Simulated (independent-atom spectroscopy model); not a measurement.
## CaHg: microprobe k-ratios

Material: CaHg, density 7.551 g/cm³ (from a DFT-relaxed cell). Simulated microprobe data: single-scattering Monte Carlo (8000 tracks, Dirac elastic cross sections, Joy-Luo stopping), k-ratios against notional pure-element standards, absorption on the way out, no fluorescence or Coster-Kronig feeding. H to Be give no line.

Beam 15 keV at normal incidence, take-off angle 40°.

| line | mass share (%) | k-ratio | k / mass fraction | escaping fraction | mean depth (nm) |
| --- | --- | --- | --- | --- | --- |
| Ca Kα | 16.7 | 0.170 | 1.02 | 0.75 | 210 |
| Hg Mα | 83.3 | 0.787 | 0.94 | 0.79 | 230 |

Run: 0.46 s of CPU time on 1 thread of Intel(R) Xeon(R) Processor @ 2.60GHz (shared host), peak memory 0.87 GiB. The time includes the standards where they had not yet been cached.
